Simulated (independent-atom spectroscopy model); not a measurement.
Simulated: angle-resolved photoelectron peak ratio of a uniform film on a substrate, with effective attenuation lengths from TPP-2M inelastic mean free paths (nominal band gaps) corrected for elastic scattering by the single-scattering albedo, Dirac-Hartree-Slater cross sections, magic-angle geometry in the dipole approximation. Angles are from the surface normal. Film Fe (7.8 g/cm³) on GaAs (5.32 g/cm³), photon energy 1486.7 eV, peaks Fe 2p3/2 (film) and Ga 2p3/2 (substrate).

Attenuation lengths: 1.05 nm for the film peak in the film, 0.578 nm for the substrate peak in the film and 0.826 nm in the substrate.

Q: The model is R = R∞·[1 − exp(−d/(L_f cos θ))]/exp(−d/(L_s cos θ)), with L_f and L_s the lengths of the film and substrate peaks in the film, and R∞ = 2.368 the ratio of the two bulk signals. How thick is the film?

| emission angle (°) | film/substrate ratio |
| --- | --- |
| 0 | 1.09 |
| 10 | 1.11 |
| 20 | 1.19 |
| 30 | 1.34 |
| 40 | 1.61 |
| 45 | 1.82 |
| 50 | 2.12 |
| 55 | 2.57 |

A: d = 0.32 nm. At normal emission 1 − exp(−d/L_f) = 0.264 and exp(−d/L_s) = 0.575, which gives R ≈ 1.09.
